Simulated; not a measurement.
Input file for the program:

Input:
```yaml
crystal:
  lattice:
    - [5.1236706149, 0.0, 0.0]
    - [0.0, 4.8567500425, 0.0]
    - [0.0, 0.0, 4.9648377877]
  atoms:
    - { symbol: Nb, position: [0.0278707292, 0.2830213703, 0.2393118111] }
    - { symbol: Nb, position: [0.9721292708, 0.7169786297, 0.7393118111] }
    - { symbol: Nb, position: [0.5278707292, 0.7169786297, 0.2393118111] }
    - { symbol: Nb, position: [0.4721292708, 0.2830213703, 0.7393118111] }
    - { symbol: O, position: [0.3743032319, 0.0665010176, 0.1211671212] }
    - { symbol: O, position: [0.6256967681, 0.9334989824, 0.6211671212] }
    - { symbol: O, position: [0.8743032319, 0.9334989824, 0.1211671212] }
    - { symbol: O, position: [0.1256967681, 0.0665010176, 0.6211671212] }
    - { symbol: N, position: [0.2304558232, 0.5392538385, 0.9955210677] }
    - { symbol: N, position: [0.7695441768, 0.4607461615, 0.4955210677] }
    - { symbol: N, position: [0.7304558232, 0.4607461615, 0.9955210677] }
    - { symbol: N, position: [0.2695441768, 0.5392538385, 0.4955210677] }
kpoints:
  mp_grid: { grid: [6, 6, 6] }
basis: { xc_grid: 2 }
hamiltonian:
  xc: pbesol
  pseudopotentials: { paw: { folder: ./paw }, kind: paw }
scf:
  occupations: { method: gaussian, width: 0.01 }
relax:
  f_tol: 0.002
  max_steps: 60
  cell: { stress_tol: 0.03 }
output: { eigenvalues: true }
```

Output (shortened):

```
Pseudopotential: Nb, paw, valence charge 13
Pseudopotential: O, paw, valence charge 6
Pseudopotential: N, paw, valence charge 5
Functional definition: PBEsol
Crystal: 12 atoms, lattice volume = 123.547 Å³
Basis set: ecut = 420 eV, 2429 PW (Γ), exchange–correlation on 72×72×72 points (8 copies of the dense FFT grid, shifted against one another)
Bands: 60, of which v1, the nominal top of the filled ones, is band 48 counted from 1 (47 counted from 0)
Symmetry: 4 space group operations
Space group: Pca21 (ITA 29), of the structure as read, at distance tolerance 5.0e-5 Å
k-points: 64 of 216 (time reversal used)
SCF 1 converged in 9 iterations: F = -21750.722554 eV  dr2 = 3.25e-8
relax step   1: F+E_penalty+E_count = -21750.72255358 eV  Δ(F+E_penalty+E_count) = +0.000e0 eV  max|allowed force component| = 4.711e-3 eV/Å  Δτ_max = 0.0000 Å  P = -0.005 GPa  Ω = 123.547 Å³  (9 SCF iters, dr2 threshold 1.00e-7 eV, accepted)
Crystal: 12 atoms, lattice volume = 123.546 Å³
SCF 2 converged in 5 iterations: F = -21750.722560 eV  dr2 = 3.10e-10
relax step   2: F+E_penalty+E_count = -21750.72256045 eV  Δ(F+E_penalty+E_count) = -6.876e-6 eV  max|allowed force component| = 3.317e-3 eV/Å  Δτ_max = 0.0003 Å  P = -0.001 GPa  Ω = 123.546 Å³  energy of the carried Pulay correction = +2.092e-6 eV  (5 SCF …
Crystal: 12 atoms, lattice volume = 123.536 Å³
SCF 3 converged in 6 iterations: F = -21750.722593 eV  dr2 = 4.85e-10
relax step   3: F+E_penalty+E_count = -21750.72259310 eV  Δ(F+E_penalty+E_count) = -3.265e-5 eV  max|allowed force component| = 1.921e-3 eV/Å  Δτ_max = 0.0007 Å  P = +0.020 GPa  Ω = 123.536 Å³  energy of the carried Pulay correction = +2.747e-5 eV  (6 SCF …
Crystal: 12 atoms, lattice volume = 123.536 Å³
SCF 4 converged in 4 iterations: F = -21750.722587 eV  dr2 = 2.23e-11
relax step   4: F+E_penalty+E_count = -21750.72258725 eV  Δ(F+E_penalty+E_count) = +5.853e-6 eV  max|allowed force component| = 1.921e-3 eV/Å  Δτ_max = 0.0000 Å  P = +0.020 GPa  Ω = 123.536 Å³  stress off target by 3.37e-2 GPa  SCF on the basis re-selected at …
Crystal: 12 atoms, lattice volume = 123.548 Å³
SCF 5 converged in 6 iterations: F = -21750.722558 eV  dr2 = 1.42e-10
relax step   5: F+E_penalty+E_count = -21750.72255801 eV  Δ(F+E_penalty+E_count) = +2.924e-5 eV  max|allowed force component| = 3.292e-3 eV/Å  Δτ_max = 0.0002 Å  P = -0.019 GPa  Ω = 123.548 Å³  energy of the carried Pulay correction = -3.124e-5 eV  (6 SCF …
Crystal: 12 atoms, lattice volume = 123.539 Å³
SCF 6 converged in 5 iterations: F = -21750.722583 eV  dr2 = 6.68e-10
relax step   6: F+E_penalty+E_count = -21750.72258339 eV  Δ(F+E_penalty+E_count) = -2.538e-5 eV  max|allowed force component| = 1.355e-3 eV/Å  Δτ_max = 0.0002 Å  P = -0.001 GPa  Ω = 123.539 Å³  energy of the carried Pulay correction = -7.968e-6 eV  (5 SCF …
Crystal: 12 atoms, lattice volume = 123.539 Å³
SCF 7 converged in 4 iterations: F = -21750.722560 eV  dr2 = 1.20e-11
relax step   7: F+E_penalty+E_count = -21750.72255985 eV  Δ(F+E_penalty+E_count) = +2.354e-5 eV  max|allowed force component| = 1.356e-3 eV/Å  Δτ_max = 0.0000 Å  P = -0.001 GPa  Ω = 123.539 Å³  stress off target by 1.01e-2 GPa  SCF on the basis re-selected at …
SCF converged after 4 iterations
Stability not checked: this state was not tested for a lower state beside it, because too few of the mixer's solves of this state at the end of the SCF gave a …
Free energy (F): -21750.722560 eV
Harris-Foulkes:  -21750.722560 eV  (|F-HF|=3.64e-12)
Internal energy: -21750.722560 eV  (E = F + TS)
E sigma→0 (E₀):  -21750.722560 eV
Fermi energy:    14.247221 eV
--- Per-component energies (eV) ---
  E_band       = -281.700742
  E_kinetic    = 2681.929881
  E_local      = -4481.826150  (includes V_loc(G=0)·N_el)
  E_nonlocal   = 718.620908
  E_hartree    = 1493.780690
  E_xc         = -1180.590467
  E_vxc        = -1467.848156  (∫ρ·V_xc dr)
  E_paw        = -13218.839328  (= ΣΔE_a)
  E_vpaw       = -720.145036  (= ΣTr[D̂ρ^β])
  E_aug_tail   = 0.006499  (compensation charges beyond the density's cutoff)
  E_ewald      = -7764.812977
  E_core_change = 1.008385  (= ΣΔE_core)
  E_smearing   =  0.000000  (= −TS)
  E_closure    =  0.000000  (closes the sum)
  Σ components = -21750.722560   (vs F -21750.722560, Δ=0.00e0)
--- Forces (eV/Å), atoms counted from 1 ---
  atom   1  Nb    -0.00063124     0.00049169    -0.00009018
  atom   2  Nb     0.00063124    -0.00049169    -0.00009018
  atom   3  Nb    -0.00063124    -0.00049169    -0.00009018
  atom   4  Nb     0.00063124     0.00049169    -0.00009018
  atom   5  O     -0.00004588     0.00063342     0.00046556
  atom   6  O      0.00004588    -0.00063342     0.00046556
  atom   7  O     -0.00004588    -0.00063342     0.00046556
  atom   8  O      0.00004588     0.00063342     0.00046556
  atom   9  N      0.00135640     0.00011717    -0.00037512
  atom  10  N     -0.00135640    -0.00011717    -0.00037512
  atom  11  N      0.00135640    -0.00011717    -0.00037512
  atom  12  N     -0.00135640     0.00011717    -0.00037512
  max |Σ_I F_I| component: 1.08e-6 eV/Å
--- Stress (GPa, compression-positive) ---
       -0.009147       0.000000       0.000000
        0.000000      -0.003177       0.000000
        0.000000       0.000000       0.010119
  P = ⅓ Tr σ = -0.0007 GPa (-0.007 kbar)
--- Band table (eV; the first three rows and the last of 64) ---
  k-point 0: bands = ["-41.4498", "-41.3995", "-41.3948", "-41.3894", "-17.8989", "-17.8686", "-17.8640", "-17.6288", "-17.5960", "-17.5903", "-17.5806", "-17.5007", "-17.4729", "-17.4345", "-17.3910", "-17.3597", "-4.4695", "-3.5926", "-3.5276", "-3.4089", …
  k-point 1: bands = ["-41.4461", "-41.3988", "-41.3985", "-41.3900", "-17.8830", "-17.8556", "-17.8427", "-17.6366", "-17.6131", "-17.6019", "-17.5810", "-17.4977", "-17.4617", "-17.4359", "-17.3978", "-17.3874", "-4.3909", "-3.6286", "-3.5130", "-3.4094", …
  k-point 2: bands = ["-41.4361", "-41.4086", "-41.3969", "-41.3919", "-17.8413", "-17.8181", "-17.7978", "-17.6942", "-17.6190", "-17.6058", "-17.5839", "-17.5091", "-17.4477", "-17.4392", "-17.4387", "-17.4154", "-4.1883", "-3.7448", "-3.4773", "-3.4165", …
  k-point 63: bands = ["-41.4083", "-41.4083", "-41.4083", "-41.4083", "-17.8847", "-17.8847", "-17.8847", "-17.8847", "-17.4887", "-17.4887", "-17.4887", "-17.4887", "-17.4311", "-17.4311", "-17.4311", "-17.4311", "-3.6703", "-3.6703", "-3.6703", "-3.6703", …
--- Relaxed structure (5 steps of the walk, 5 accepted, 2 SCFs on fresh bases) ---
  F+E_penalty+E_count = -21750.72255985 eV   max|allowed force component| = 1.356e-3 eV/Å   (the final SCF, on the basis selected at the relaxed cell)
  cell:  # Å, volume = 123.5390 Å³
    - [5.123508243081261, 0.0, 0.0]
    - [0.0, 4.856734413774662, 0.0]
    - [0.0, 0.0, 4.9646897531456124]
  atoms:
    - { symbol: Nb, position: [0.02799137408093374, 0.28303882292255295, 0.23922544457267678] }
    - { symbol: Nb, position: [0.9720086259190663, 0.7169611770774469, 0.7392254445726767] }
    - { symbol: Nb, position: [0.5279913740809339, 0.7169611770774469, 0.23922544457267678] }
    - { symbol: Nb, position: [0.4720086259190662, 0.28303882292255295, 0.7392254445726767] }
    - { symbol: O, position: [0.3741439764028538, 0.06651683828203457, 0.12125003678813435] }
    - { symbol: O, position: [0.6258560235971463, 0.9334831617179653, 0.6212500367881343] }
    - { symbol: O, position: [0.8741439764028539, 0.9334831617179653, 0.12125003678813435] }
    - { symbol: O, position: [0.12585602359714623, 0.06651683828203457, 0.6212500367881343] }
    - { symbol: N, position: [0.23047277013909945, 0.5393751515184885, 0.9955245186391892] }
    - { symbol: N, position: [0.7695272298609006, 0.4606248484815113, 0.4955245186391888] }
    - { symbol: N, position: [0.7304727701390994, 0.4606248484815113, 0.9955245186391892] }
    - { symbol: N, position: [0.2695272298609005, 0.5393751515184885, 0.4955245186391888] }
```

Cost: roughly 8 core-minutes on shared cores.

Space group Pca2_1. The start of the workflow was typed in or built on a structure type; neither database checked (COD, Materials Project) lists it. COD files the formula under space group No. 14. Its standing as an ambient phase is unchecked. The PBEsol relaxation kept the symmetry of its start; whether a distortion lowers the energy is not shown. No spin polarisation was allowed. Spin–orbit coupling is left out wherever it is not named.

Potentials: the earlier of the program's two PAW sets. The files were generated under PBE; for other functionals the program regenerates the frozen cores, and for LDA and PBEsol the local potential too.

The program is a plane-wave DFT code.
